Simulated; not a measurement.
Au:
```
Au
1.0
    4.41388     0.00000     0.00000
   -2.20694     3.82253     0.00000
    0.00000     0.00000    26.00000
Au
2
Cartesian
  0.00000   2.54836  13.00000
  2.20694   1.27418  13.00000
```
Free-standing layer in the xy plane with vacuum along z and no interaction between images.

Relaxed with r²SCAN+D4. Special points in fractions of this cell's reciprocal vectors: Γ (0.000, 0.000, 0.000); M (0.500, 0.000, 0.000); K (0.333, 0.333, 0.000).

Question: List the band energies nearest the Fermi level at these points for r²SCAN+D4 in a plane-wave PAW code.

Answer: In eV from the Fermi level; about four levels below and three above (degenerate sets whole), none deeper than 8.9 eV; … stands for higher levels left out; points with the same levels are listed once. The level at 5.87 eV at Γ lies at the vacuum level, where free states begin, so it is not a clear band of the layer.

```json
[
 {"k": "Γ", "below": "-2.74 -1.71 -1.71 -1.63", "above": "2.55 5.87 …"},
 {"k": "M", "below": "-2.12 -1.40 -1.22 -0.44", "above": "0.32 5.00 …"},
 {"k": "K", "below": "-1.27 -0.27 -0.05 -0.05", "above": "2.28 …"}
]
```

Space group P6/mmm (flat honeycomb-type). The layer was typed in or built on a layer type; whether it exists free-standing was not checked. It is flat by the symmetry kept. Symmetry was held in the r²SCAN+D4 relaxation; its stability against distortions is not shown here. The pairwise dispersion correction was not fitted to metals. Scalar-relativistic: spin–orbit coupling is off unless named, which matters more the heavier the elements.

Potentials: the later of the program's two PAW sets.
